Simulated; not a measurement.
A run. Input:

Input:
```yaml
crystal:
  lattice:
    - [5.3639586359, 3.3356866007, 0.0]
    - [-5.3639586359, 3.3356866007, 0.0]
    - [-3.2464512207, 0.0, 5.411690083]
  atoms:
    - { symbol: Ni, position: [0.8170671945, 0.6713568602, 0.1454307769] }
    - { symbol: Ni, position: [0.1829328055, 0.3286431397, 0.8545692231] }
    - { symbol: Ni, position: [0.6713568602, 0.8170671945, 0.3545692231] }
    - { symbol: Ni, position: [0.3286431398, 0.1829328055, 0.6454307769] }
    - { symbol: Ni, position: [0.5, 0.0, 0.5] }
    - { symbol: Ni, position: [0.0, 0.5, 0.0] }
    - { symbol: Ni, position: [0.0874662592, 0.7391360126, 0.5858353322] }
    - { symbol: Ni, position: [0.9125337408, 0.2608639874, 0.4141646678] }
    - { symbol: Ni, position: [0.7391360126, 0.0874662592, 0.9141646678] }
    - { symbol: Ni, position: [0.2608639874, 0.9125337408, 0.0858353322] }
    - { symbol: Ge, position: [0.8968472852, 0.8968472852, 0.75] }
    - { symbol: Ge, position: [0.1031527148, 0.1031527148, 0.25] }
    - { symbol: Ge, position: [0.283121004, 0.5847122895, 0.4511384548] }
    - { symbol: Ge, position: [0.716878996, 0.4152877105, 0.5488615452] }
    - { symbol: Ge, position: [0.5847122895, 0.283121004, 0.0488615452] }
    - { symbol: Ge, position: [0.4152877105, 0.716878996, 0.9511384548] }
kpoints:
  mp_grid: { grid: [8, 8, 8] }
hamiltonian:
  xc: r2scan
  pseudopotentials: { kind: paw }
scf:
  occupations: { method: gaussian, width: 0.05 }
relax:
  f_tol: 0.01
  max_steps: 60
  cell: { stress_tol: 0.015 }
output: { eigenvalues: true }
```

Output (shortened):

```
Pseudopotential: Ni, paw, valence charge 18
Pseudopotential: Ge, paw, valence charge 14
Functional definition: r2SCAN
Crystal: 16 atoms, lattice volume = 193.657 Å³
Basis set: ecut = 500 eV, 4907 PW (Γ), exchange–correlation on 192×192×192 points (64 copies of the dense FFT grid, shifted against one another)
Bands: 159, of which v1, the nominal top of the filled ones, is band 132 counted from 1 (131 counted from 0)
Symmetry: 4 space group operations
Space group: C2/c (ITA 15), of the structure as read, at distance tolerance 5.8e-5 Å
k-points: 150 of 512
SCF 1 converged in 14 iterations: F = -84274.658739 eV  dr2 = 3.18e-8
relax step   1: F+E_penalty+E_count = -84274.65873925 eV  Δ(F+E_penalty+E_count) = +0.000e0 eV  max|allowed force component| = 1.037e-2 eV/Å  Δτ_max = 0.0000 Å  P = +0.013 GPa  Ω = 193.657 Å³  (14 SCF iters, dr2 threshold 1.00e-7 eV, accepted)
Crystal: 16 atoms, lattice volume = 193.674 Å³
SCF 2 converged in 9 iterations: F = -84274.658801 eV  dr2 = 6.41e-9
relax step   2: F+E_penalty+E_count = -84274.65880123 eV  Δ(F+E_penalty+E_count) = -6.198e-5 eV  max|allowed force component| = 7.948e-3 eV/Å  Δτ_max = 0.0008 Å  P = +0.003 GPa  Ω = 193.674 Å³  energy of the carried Pulay correction = -1.668e-5 eV  (9 SCF …
Crystal: 16 atoms, lattice volume = 193.679 Å³
Basis set: ecut = 500 eV, 4911 PW (Γ), exchange–correlation on 192×192×192 points (64 copies of the dense FFT grid, shifted against one another)
SCF 3 converged in 11 iterations: F = -84274.658885 eV  dr2 = 9.01e-10
relax step   3: F+E_penalty+E_count = -84274.65888469 eV  Δ(F+E_penalty+E_count) = -8.346e-5 eV  max|allowed force component| = 2.954e-3 eV/Å  Δτ_max = 0.0024 Å  P = +0.011 GPa  Ω = 193.679 Å³  energy of the carried Pulay correction = -2.104e-5 eV  (11 SCF …
Crystal: 16 atoms, lattice volume = 193.700 Å³
SCF 4 converged in 11 iterations: F = -84274.658904 eV  dr2 = 1.21e-9
relax step   4: F+E_penalty+E_count = -84274.65890398 eV  Δ(F+E_penalty+E_count) = -1.929e-5 eV  max|allowed force component| = 2.371e-3 eV/Å  Δτ_max = 0.0041 Å  P = -0.010 GPa  Ω = 193.700 Å³  energy of the carried Pulay correction = -4.232e-5 eV  (11 SCF …
Crystal: 16 atoms, lattice volume = 193.689 Å³
SCF 5 converged in 9 iterations: F = -84274.658921 eV  dr2 = 7.98e-10
relax step   5: F+E_penalty+E_count = -84274.65892106 eV  Δ(F+E_penalty+E_count) = -1.708e-5 eV  max|allowed force component| = 4.024e-4 eV/Å  Δτ_max = 0.0006 Å  P = -0.001 GPa  Ω = 193.689 Å³  energy of the carried Pulay correction = -3.121e-5 eV  (9 SCF …
Crystal: 16 atoms, lattice volume = 193.689 Å³
SCF 6 converged in 8 iterations: F = -84274.658950 eV  dr2 = 1.37e-11
relax step   6: F+E_penalty+E_count = -84274.65895012 eV  Δ(F+E_penalty+E_count) = -2.905e-5 eV  max|allowed force component| = 4.011e-4 eV/Å  Δτ_max = 0.0000 Å  P = -0.001 GPa  Ω = 193.689 Å³  stress off target by 6.96e-3 GPa  SCF on the basis re-selected at …
SCF converged after 8 iterations
Free energy (F): -84274.658950 eV
Harris-Foulkes:  -84274.658950 eV  (|F-HF|=5.82e-11)
Internal energy: -84274.647412 eV  (E = F + TS)
E sigma→0 (E₀):  -84274.653181 eV
Entropy (-TS):   -0.011538 eV (-0.721 meV/atom)
Fermi energy:    17.050228 eV
--- Per-component energies (eV) ---
  E_band       = -3546.673826
  E_kinetic    = 3526.705072
  E_local      = -48972.754933  (includes V_loc(G=0)·N_el)
  E_nonlocal   = 8970.769406
  E_hartree    = 21027.609002
  E_xc         = -1210.022473
  E_vxc        = -1590.065226  (∫ρ·V_xc dr)
  E_paw        = -28694.471637  (= ΣΔE_a)
  E_vpaw       = -7647.502884  (= ΣTr[D̂ρ^β])
  E_aug_tail   = 0.002395  (compensation charges beyond the density's cutoff)
  E_vtau       = 110.954226  (kinetic-family band-sum trace: ∫τ·v_τ [+ j·A + Jᵃ·Aᵃ] dr)
  E_ewald      = -38912.968963
  E_core_change = -9.515280  (= ΣΔE_core)
  E_smearing   = -0.011538  (= −TS)
  E_closure    = 0.000000  (closes the sum)
  Σ components = -84274.658950   (vs F -84274.658950, Δ=0.00e0)
--- Forces (eV/Å), atoms counted from 1 ---
  atom   1  Ni    -0.00019792     0.00029141    -0.00003834
  atom   2  Ni     0.00019792    -0.00029141     0.00003834
  atom   3  Ni     0.00019792     0.00029141     0.00003834
  atom   4  Ni    -0.00019792    -0.00029141    -0.00003834
  atom   5  Ni     0.00000000     0.00000000     0.00000000
  atom   6  Ni     0.00000000     0.00000000     0.00000000
  atom   7  Ni    -0.00010104    -0.00002516    -0.00040114
  atom   8  Ni     0.00010104     0.00002516     0.00040114
  atom   9  Ni     0.00010104    -0.00002516     0.00040114
  atom  10  Ni    -0.00010104     0.00002516    -0.00040114
  atom  11  Ge     0.00000000     0.00007665     0.00000000
  atom  12  Ge     0.00000000    -0.00007665     0.00000000
  atom  13  Ge    -0.00027673     0.00004996    -0.00020874
  atom  14  Ge     0.00027673    -0.00004996     0.00020874
  atom  15  Ge     0.00027673     0.00004996     0.00020874
  atom  16  Ge    -0.00027673    -0.00004996    -0.00020874
  max |Σ_I F_I| component: 0.00e0 eV/Å
--- Stress (GPa, compression-positive) ---
       -0.004221       0.000000       0.004005
        0.000000       0.002022       0.000000
        0.004005       0.000000      -0.001112
  P = ⅓ Tr σ = -0.0011 GPa (-0.011 kbar)
--- Band table (eV; the first three rows and the last of 150) ---
  k-point 0: bands = ["-89.9631", "-89.9622", "-89.9622", "-89.9620", "-89.8808", "-89.8805", "-89.8757", "-89.8755", "-89.7795", "-89.7793", "-48.9885", "-48.9856", "-48.9827", "-48.9800", "-48.9386", "-48.9361", "-48.9319", "-48.9285", "-48.8911", …
  k-point 1: bands = ["-89.9630", "-89.9622", "-89.9622", "-89.9620", "-89.8808", "-89.8805", "-89.8757", "-89.8755", "-89.7795", "-89.7793", "-48.9883", "-48.9854", "-48.9829", "-48.9803", "-48.9382", "-48.9362", "-48.9320", "-48.9291", "-48.8906", …
  k-point 2: bands = ["-89.9629", "-89.9623", "-89.9622", "-89.9621", "-89.8808", "-89.8805", "-89.8757", "-89.8756", "-89.7795", "-89.7794", "-48.9877", "-48.9848", "-48.9835", "-48.9809", "-48.9374", "-48.9362", "-48.9322", "-48.9305", "-48.8892", …
  k-point 149: bands = ["-89.9625", "-89.9625", "-89.9621", "-89.9621", "-89.8808", "-89.8808", "-89.8755", "-89.8755", "-89.7794", "-89.7794", "-48.9868", "-48.9868", "-48.9819", "-48.9819", "-48.9368", "-48.9368", "-48.9332", "-48.9332", "-48.8835", …
--- Relaxed structure (5 steps of the walk, 5 accepted, 1 SCFs on fresh bases) ---
  F+E_penalty+E_count = -84274.65895012 eV   max|allowed force component| = 4.011e-4 eV/Å   (the final SCF, on the basis selected at the relaxed cell)
  cell:  # Å, volume = 193.6891 Å³
    - [5.362032613558768, 3.337541589997651, 0.00027454305227793917]
    - [-5.362032613558768, 3.337541589997651, -0.0002745430522779383]
    - [-3.2450085400196595, 8.686709348702446e-19, 5.411351086349934]
  atoms:
    - { symbol: Ni, position: [0.8163745776171658, 0.6704414352087458, 0.1456815357042104] }
    - { symbol: Ni, position: [0.1836254223828339, 0.32955856479125417, 0.8543184642957895] }
    - { symbol: Ni, position: [0.6704414352087457, 0.8163745776171659, 0.3543184642957895] }
    - { symbol: Ni, position: [0.32955856479125395, 0.18362542238283414, 0.6456815357042103] }
    - { symbol: Ni, position: [0.49999999999999994, 0.0, 0.49999999999999994] }
    - { symbol: Ni, position: [-1.5658251062942996e-17, 0.4999999999999999, 0.0] }
    - { symbol: Ni, position: [0.08740605624050041, 0.7400026280075773, 0.5858420222649343] }
    - { symbol: Ni, position: [0.9125939437594995, 0.25999737199242257, 0.4141579777350655] }
    - { symbol: Ni, position: [0.7400026280075771, 0.08740605624050057, 0.9141579777350654] }
    - { symbol: Ni, position: [0.2599973719924226, 0.9125939437594995, 0.08584202226493447] }
    - { symbol: Ge, position: [0.8963906849716711, 0.8963906849716713, 0.7499999999999999] }
    - { symbol: Ge, position: [0.1036093150283288, 0.10360931502832883, 0.25] }
    - { symbol: Ge, position: [0.2825504985928762, 0.5847239292116351, 0.4512136591080559] }
    - { symbol: Ge, position: [0.7174495014071237, 0.41527607078836504, 0.5487863408919439] }
    - { symbol: Ge, position: [0.584723929211635, 0.2825504985928762, 0.048786340891944016] }
    - { symbol: Ge, position: [0.415276070788365, 0.7174495014071238, 0.951213659108056] }
```

Cost: about 60 core-minutes (a rough figure) on shared cores.

The first step of the workflow began from a Materials Project structure, measured or hypothetical; the Crystallography Open Database copy checked does not list it. Whether it is the stable phase at ambient conditions was not checked. Symmetry was held in the r²SCAN relaxation; its stability against distortions is not shown here. No spin polarisation was allowed. Scalar-relativistic: spin–orbit coupling is off unless named, which matters more the heavier the elements.

Potentials: the later of the program's two PAW sets.

The program is a plane-wave DFT code.
